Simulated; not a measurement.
Trial structures of YN

YN was placed in 8 structures, taken from a database of computed structures, borrowed from other compounds or built from prototypes, and relaxed with PBEsol and then r2SCAN+rVV10, symmetry kept. Energies are static, from a final single point; gaps are the least over its mesh and special points. Computed values for non-magnetic cells; some structures come from databases, others from prototypes and may be hypothetical.

| start | ends in | volume (Å³/atom) | energy, r2SCAN+rVV10 (meV/atom) | gap, r2SCAN+rVV10 (eV) | shaken (PBEsol) |
| --- | --- | --- | --- | --- | --- |
| CsCl type (No. 221) | Pm-3m | 13.14 | 941 | metal | falls 714 meV |
| CsCl type | Pm-3m | 13.14 | 941 | metal | falls 715 meV |
| TlCl type (No. 63) | Cmcm | 15.60 | 350 | 0.78 | falls 328 meV |
| GeS type (No. 62) | Fm-3m | 14.57 | 0 | 0.54 | returns (8 atoms) |
| zincblende | F-43m | 18.15 | 327 | 2.46 | returns (8 atoms) |
| database cell Fm-3m (2 atoms) | Fm-3m | 14.57 | 0 | 0.54 | returns (8 atoms) |
| NiAs type | P6_3/mmc | 14.86 | 362 | 0.64 | falls 180 meV |
| HgS type (No. 154) | Fm-3m | 14.57 | 0 | 0.54 | returns (6 atoms) |

Energies count from the lowest cell; the last column tells what a randomly displaced small cell does when relaxed without symmetry, which tests only the distortions that fit it.

Of the symmetric cells the lowest is the one started from database cell Fm-3m (2 atoms), which ends in Fm-3m (No. 225), 327 meV an atom below the next (zincblende). With PBEsol some shaken cells land within 15 meV an atom of the lowest symmetric one. Other structures, not tried here, could lie lower.

The start from HgS type (No. 154), GeS type (No. 62) relaxes into the same structure as database cell Fm-3m (2 atoms). The start from CsCl type relaxes into the same structure as CsCl type (No. 221). The falls are PBEsol's, in meV an atom on the shaken cell's own mesh; a cell that falls isn't a minimum, and its place in the table may change once it distorts.

The cells in order of energy (the first three):
- database cell Fm-3m (2 atoms): Fm-3m, 14.57 Å³ an atom. Y has 6 N at 2.44 Å; N has 6 Y at 2.44 Å.
- zincblende: F-43m, 18.15 Å³ an atom. Y has 4 N at 2.28 Å; N has 4 Y at 2.28 Å.
- TlCl type (No. 63): Cmcm, 15.60 Å³ an atom. Around Y lie 5 N at 2.30–2.40 Å; around N lie 5 Y at 2.30–2.40 Å.

The lowest symmetric cell:
```
Y N
1.0
     0.00000    2.44236    2.44236
     2.44236    0.00000    2.44236
     2.44236    2.44236    0.00000
Y N
1 1
Direct
  0.00000 0.00000 0.00000
  0.50000 0.50000 0.50000
```

Wall time of the runs with 2 to 8 atoms in the input: r2SCAN+rVV10 single point (8 runs), 1.3 to 20 s each; PBEsol relaxation (16 runs), 1.2 s to 5.2 min each; r2SCAN+rVV10 relaxation (8 runs), 3.6 to 76 s each. They ran on 2 to 4 threads of various AMD EPYC, Arm Neoverse and Intel Xeon processors. Launch command of the longest: `dft run input.yaml --threads 2 --pin off --max-ram 2211MiB --backend cpu --events-out ev --progress --plain --runs-dir out`. This isn't a like-for-like benchmark. The hosts were shared, so the times are rough. The program was a development build.
